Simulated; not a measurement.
A starting guess for TaAs:

```xyz
2
Lattice="3.1822 0.0000 0.0000 0.0000 3.1822 0.0000 0.0000 0.0000 3.1822" Properties=species:S:1:pos:R:3 pbc="T T T"
Ta     0.0000     0.0000     0.0000
As     1.5911     1.5911     1.5911
```

### Question
What pressure does plane-wave PAW r²SCAN find here?

### Answer
2.9 GPa.

### Question
Cell and atoms are relaxed under the start's symmetry. What changes?

### Answer
The volume grows by 1.5 % and the energy changes by -2 meV/atom; space group Pm-3m. Structure at the end of this first relaxation, on a coarse k-mesh:
```xyz
2
Lattice="3.1980 0.0000 0.0000 0.0000 3.1980 0.0000 0.0000 0.0000 3.1980" Properties=species:S:1:pos:R:3 pbc="T T T"
Ta     0.0000     0.0000     0.0000
As     1.5990     1.5990     1.5990
```

A made-up cell: these elements were put on the sites of a structure type; neither database checked (COD, Materials Project) lists it. It is not the phase usual at ambient conditions (space group No. 109). The r²SCAN relaxation kept the symmetry of its start; whether a distortion lowers the energy is not shown. No spin polarisation was allowed. Scalar-relativistic: spin–orbit coupling is off unless named, which matters more the heavier the elements.

Potentials: the later of the program's two PAW sets.
